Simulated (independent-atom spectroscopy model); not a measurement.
Model calculation of the angle-resolved photoelectron peak ratio of a uniform film on a substrate, with effective attenuation lengths from TPP-2M inelastic mean free paths (nominal band gaps) corrected for elastic scattering by the single-scattering albedo, Dirac-Hartree-Slater cross sections, magic-angle geometry in the dipole approximation. Angles are from the surface normal. Film InP (4.57 g/cm³) on SiC (3.21 g/cm³), photon energy 1253.6 eV, peaks In 3d5/2 (film) and C 1s (substrate).

Attenuation lengths: 1.64 nm for the film peak in the film, 1.91 nm for the substrate peak in the film and 1.93 nm in the substrate.

**Question.** The model is R = R∞·[1 − exp(−d/(L_f cos θ))]/exp(−d/(L_s cos θ)), with L_f and L_s the lengths of the film and substrate peaks in the film, and R∞ = 4.370 the ratio of the two bulk signals. How thick is the film?

```
emission angle (°)  film/substrate ratio
                 0                  13.6
                10                  14.0
                20                  15.2
                30                  17.7
                40                  22.6
                45                  26.9
                50                  33.4
                55                  44.1
```

**Answer.** d = 2.6 nm. At normal emission 1 − exp(−d/L_f) = 0.794 and exp(−d/L_s) = 0.256, which gives R ≈ 13.6.
